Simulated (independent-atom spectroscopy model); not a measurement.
X-ray reflectivity of In / B₄C / GaN

Simulated: specular X-ray reflectivity by Parratt recursion with Névot-Croce roughness and Henke factors; no beam divergence or background; θ is the grazing angle of incidence, not 2θ. Photon energy 8047.8 eV; layers from the top.

```
layer  density (g/cm³)  thickness (nm)  roughness of its top (nm)
   In             6.26              53                       0.95
  B₄C             2.51            2.79                       0.65
  GaN             6.15       substrate                       0.73
```

(θ (°), log₁₀ R): (0.070, -0.02), (0.090, -0.03), (0.110, -0.03), (0.130, -0.04), (0.150, -0.05), (0.170, -0.05), (0.190, -0.06), (0.210, -0.07), (0.230, -0.09), (0.250, -0.10), (0.270, -0.12), (0.290, -0.15), (0.310, -0.21), (0.330, -0.33), (0.350, -0.59), (0.370, -0.85), (0.390, -1.02), (0.410, -1.17), (0.430, -1.51), (0.450, -1.31), (0.470, -1.74), (0.490, -1.82), (0.510, -1.58), (0.530, -2.07), (0.550, -2.24), (0.570, -1.81), (0.590, -2.14), (0.610, -2.95), (0.630, -2.12), (0.650, -2.15), (0.670, -3.11), (0.690, -2.66), (0.710, -2.28), (0.730, -2.64), (0.750, -4.02), (0.770, -2.63), (0.790, -2.55), (0.810, -3.25), (0.830, -3.52), (0.850, -2.77), (0.870, -2.88), (0.890, -4.02), (0.910, -3.42), (0.930, -2.97), (0.950, -3.23), (0.970, -5.23), (0.990, -3.50), (1.010, -3.22), (1.030, -3.60), (1.050, -5.99), (1.070, -3.66), (1.090, -3.49), (1.110, -3.98), (1.130, -5.30), (1.150, -3.88), (1.170, -3.79), (1.190, -4.37), (1.210, -5.25), (1.230, -4.14), (1.250, -4.11)

The reflectivity stays below one half from 0.33° on. Away from its ends the grid shows 12 minima deeper than 0.02 in log₁₀ R, and log₁₀ R is -4.1 at 1.25°. Above the critical angle this step would barely resolve the fastest fringes.
